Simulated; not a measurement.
**Question.** Each is relaxed and computed with plane-wave PAW r²SCAN. Which is the only one with a gap?
A) ScB2, P6/mmm (Sc on 1a, B on 2d)
B) BAs, P4_2/mnm (B on 4g, As on 4f)
C) Ga2BiAs, P-4m2 (Ga on 2g, Bi on 1a, As on 1c)
D) RbCo2As2, I4/mmm (Rb on 2a, Co on 4d, As on 4e)

**Answer.** B, BAs, P4_2/mnm (B on 4g, As on 4f). BAs: gap 0.89 eV (indirect); ScB2: metal; Ga2BiAs: metal; RbCo2As2: metal. Typed or built starts, not in the databases checked: BAs, P4_2/mnm (B on 4g, As on 4f). Not the usual ambient phase: BAs, P4_2/mnm (B on 4g, As on 4f). Standing as an ambient phase not checked: ScB2, P6/mmm (Sc on 1a, B on 2d); Ga2BiAs, P-4m2 (Ga on 2g, Bi on 1a, As on 1c); RbCo2As2, I4/mmm (Rb on 2a, Co on 4d, As on 4e). All cells were relaxed under the symmetry of their starts (and spin orders); stability against distortions was not tested throughout. Rows with no word on spin ran without spin polarisation. Spin–orbit coupling is left out wherever it is not named.

Potentials: the later of the program's two PAW sets.
